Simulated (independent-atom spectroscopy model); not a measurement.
X-ray reflectivity of LiF / WSe₂ / MgO / MgF₂ / Si

Simulated: specular X-ray reflectivity by Parratt recursion with Névot-Croce roughness and Henke factors; no beam divergence or background; θ is the grazing angle of incidence, not 2θ. Photon energy 8047.8 eV; layers from the top.

| layer | density (g/cm³) | thickness (nm) | roughness of its top (nm) |
| --- | --- | --- | --- |
| LiF | 2.39 | 6.1 | 0.17 |
| WSe₂ | 8.05 | 29.4 | 0.81 |
| MgO | 3.18 | 9.33 | 0.57 |
| MgF₂ | 2.84 | 7.63 | 0.72 |
| Si | 2.33 | substrate | 0.88 |

| θ (°) | log₁₀ R |
| --- | --- |
| 0.07 | 0.00 |
| 0.09 | 0.00 |
| 0.11 | -0.01 |
| 0.13 | -0.01 |
| 0.15 | -0.01 |
| 0.17 | -0.01 |
| 0.19 | -0.01 |
| 0.21 | -0.02 |
| 0.23 | -0.02 |
| 0.25 | -0.03 |
| 0.27 | -0.04 |
| 0.29 | -0.05 |
| 0.31 | -0.07 |
| 0.33 | -0.11 |
| 0.35 | -0.19 |
| 0.37 | -0.43 |
| 0.39 | -1.21 |
| 0.41 | -1.22 |
| 0.43 | -1.20 |
| 0.45 | -1.57 |
| 0.47 | -2.48 |
| 0.49 | -2.50 |
| 0.51 | -1.82 |
| 0.53 | -1.65 |
| 0.55 | -1.79 |
| 0.57 | -2.31 |
| 0.59 | -3.05 |
| 0.61 | -2.23 |
| 0.63 | -1.95 |
| 0.65 | -1.97 |
| 0.67 | -2.19 |
| 0.69 | -2.56 |
| 0.71 | -2.80 |
| 0.73 | -2.56 |
| 0.75 | -2.33 |
| 0.77 | -2.28 |
| 0.79 | -2.42 |
| 0.81 | -2.80 |
| 0.83 | -3.36 |
| 0.85 | -3.05 |

The reflectivity stays below one half from 0.37° on. Away from its ends the grid shows 4 minima deeper than 0.02 in log₁₀ R, and log₁₀ R is -3.1 at 0.85°.
